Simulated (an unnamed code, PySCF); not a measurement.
Find candidates with highest occupied level -13 to -9.3 eV (PBE/def2-TZVP, PySCF); atomisation energy 490 to 640 kcal/mol (CCSD(T)/CBS(cc-pV(Q+d)Z,cc-pV(5+d)Z) + [CCSDT(Q) - CCSD(T)]/cc-pV(D+d)Z + core + X2C, the unnamed code); orbital gap 7.5 to 11 eV (PBE/def2-TZVP, PySCF).

Several could match; the one computed here: 

```
substance                   highest occupied level  atomisation energy  orbital gap                                                                                            conditions
--------------------------  ----------------------  ------------------  -----------  ----------------------------------------------------------------------------------------------------
F4Si (SMILES F[Si](F)(F)F)               -10.58 eV      576.5 kcal/mol      9.65 eV  gas phase, geometry ωB97X-D3(BJ)/def2-SVP; electronic, to ground-state atoms. No spin-orbit coupling
```

Stability and synthesis are not judged here.
